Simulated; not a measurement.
C in space group P6_3/mmc (No. 194; C on 4f, C on 4f, C on 4e) at seven volumes, DFT-PBEsol with PAW potentials, shape and atoms relaxed at each. One row is withheld.

```
V (Å³/atom)  P (GPa)  gap on the k-mesh (eV)
-----------  -------  ----------------------
5.108          50.43                    4.57
5.276              ?                       ?
5.445          14.50                    4.41
5.613           0.00                    4.33
5.782         -12.60                    4.26
5.950         -23.55                    4.19
6.118         -33.06                    4.12
```

### Question
Fit the shown pressures and predict the withheld one.

### Answer
P = (3/2)B₀(x^(7/2) − x^(5/2))[1 + (3/4)(B′ − 4)(x − 1)] with x = (V₀/V)^(2/3). Least squares on the six rows gives V₀ = 5.613 Å³/atom, B₀ = 450 GPa, B′ = 3.67. At V = 5.276, x = 1.0421 and P = 31.21 GPa. The run itself gave 31.20 GPa.

### Question
Do the same for the gap.

### Answer
A parabola in y = ln(V/V₀) gives E_g = 4.33 + (-2.5)y + (0)y² eV; at y = -0.0619 that is 4.49 eV. The run gave 4.48 eV.

The workflow started from a Materials Project entry (that database holds measured and hypothetical structures alike). It is the six-layer (6H) stacking of diamond, with every atom bonded to four others, and not graphite, which is also hexagonal. The cell was relaxed with PBEsol under the symmetry of its start; its stability against distortions is not shown here.

Potentials: the earlier of the program's two PAW sets. The files were generated under PBE; for other functionals the program regenerates the frozen cores, and for LDA and PBEsol the local potential too.
